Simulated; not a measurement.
CdAs₂:
Space group I4₁22 (No. 98); a = b = 7.9516 Å, c = 4.6644 Å, α = β = γ = 90.00°

```
atom  site  symmetry       x       y       z
----  ----  --------  ------  ------  ------
Cd      4a      2.22  0.0000  0.0000  0.0000
As      8f       .2.  0.2500  0.0586  0.3750
```
(The calculation used a cell of 6 atoms; values per cell refer to that cell.)

Relaxed at zero pressure with PBEsol (plane waves, PAW).

The volume is raised by 3 % and shape and atoms relax at that volume. What pressure results, and how do the axes share the change?

-1.2 GPa; a 1.3 %, b 1.3 %, c 0.4 %; the energy rises by 3 meV/atom.

Give the new structure.


Space group I4₁22 (No. 98); a = 8.0539 Å, b = 8.0539 Å, c = 4.6831 Å, α = 90.00°, β = 90.00°, γ = 90.00°

| atom | site | symmetry | x | y | z |
|---|---|---|---|---|---|
| Cd | 4a | 2.22 | 0.0000 | 0.0000 | 0.0000 |
| As | 8f | .2. | 0.2500 | 0.0609 | 0.3750 |

The phase is kept; no other phase was compared at this pressure.

Space group I4_122. The workflow started from a Materials Project entry (that database holds measured and hypothetical structures alike); the Crystallography Open Database copy checked does not list it. Whether it is the stable phase at ambient conditions was not checked. The PBEsol relaxation kept the symmetry of its start; whether a distortion lowers the energy is not shown.

Potentials: the later of the program's two PAW sets.
